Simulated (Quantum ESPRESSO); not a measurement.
Field gradients of PbIF from a PBE PAW density (pw.x of a modified build of Quantum ESPRESSO, JTH datasets) with the all-electron reconstruction of Petrilli and co-workers. The input of pw.x:

```
&CONTROL
  calculation = 'scf'
  prefix = 'x'
  pseudo_dir = './pseudo'
  outdir = './out'
  tprnfor = .true.
/
&SYSTEM
  ibrav = 0
  nat = 6
  ntyp = 3
  ecutwfc = 45
  ecutrho = 180
  occupations = 'fixed'
  nbnd = 32
/
&ELECTRONS
  conv_thr = 1e-11
/
ATOMIC_SPECIES
Pb 207.200 Pb.GGA_PBE-JTH.UPF
I 126.904 I.GGA_PBE-JTH.UPF
F 18.998 F.GGA_PBE-JTH.UPF
CELL_PARAMETERS angstrom
    4.278208500000     0.000000000000     0.000000000000
    0.000000000000     4.278208500000     0.000000000000
    0.000000000000     0.000000000000     9.270506000000
ATOMIC_POSITIONS crystal
Pb     0.000000000000     0.500000000000     0.842736068400
Pb     0.500000000000     0.000000000000     0.157263931600
I      0.500000000000     0.000000000000     0.673598098600
I      0.000000000000     0.500000000000     0.326401901400
F      0.000000000000     0.000000000000     0.000000000000
F      0.500000000000     0.500000000000     0.000000000000
K_POINTS automatic
5 5 3 0 0 0
```
The cell was made here from a computed Materials Project entry: strained by -2 % along the unique axis and by +1 % across it, atoms relaxed (PBE without dispersion, pw.x of Quantum ESPRESSO, symmetry kept). The parent is PbIF in P4/nmm; whether this form has been observed was not checked. Stability against distortions was not tested. The layers lie 3.2 Å apart; this gap hangs on dispersion, and neither it nor the stacking was checked against the measured crystal.

Vzz is the sum of three terms, each taken along its main axis: the smooth valence density, the ions (nucleus and frozen core) with the augmentation charges of all other spheres, and the all-electron minus smooth density in the atom's own sphere. The split hangs on the datasets.  Cores are frozen. Against all-electron runs on small test molecules, this scheme's |Vzz| missed by −6 to +4 % (−29 % in KF) on F. Pb, I had no test against all-electron runs. Spin–orbit coupling is left out, a limit on Pb, I.

| site | smooth valence density | ions and other spheres | own sphere | Vzz (a.u.) |
|---|---|---|---|---|
| Pb (atoms 1, 2) | 0.087 | -0.083 | ___ | ___ |
| I (atoms 3, 4) | -0.060 | 0.048 | ___ | ___ |
| F (atoms 5, 6) | 0.150 | -0.155 | ___ | ___ |

Problem. Some entries are withheld; supply them.

Solution. 
- Pb (atoms 1, 2), own sphere: 0.976
- Pb (atoms 1, 2), Vzz (a.u.): 0.980
- I (atoms 3, 4), own sphere: -1.119
- I (atoms 3, 4), Vzz (a.u.): -1.131
- F (atoms 5, 6), own sphere: -0.028
- F (atoms 5, 6), Vzz (a.u.): -0.033
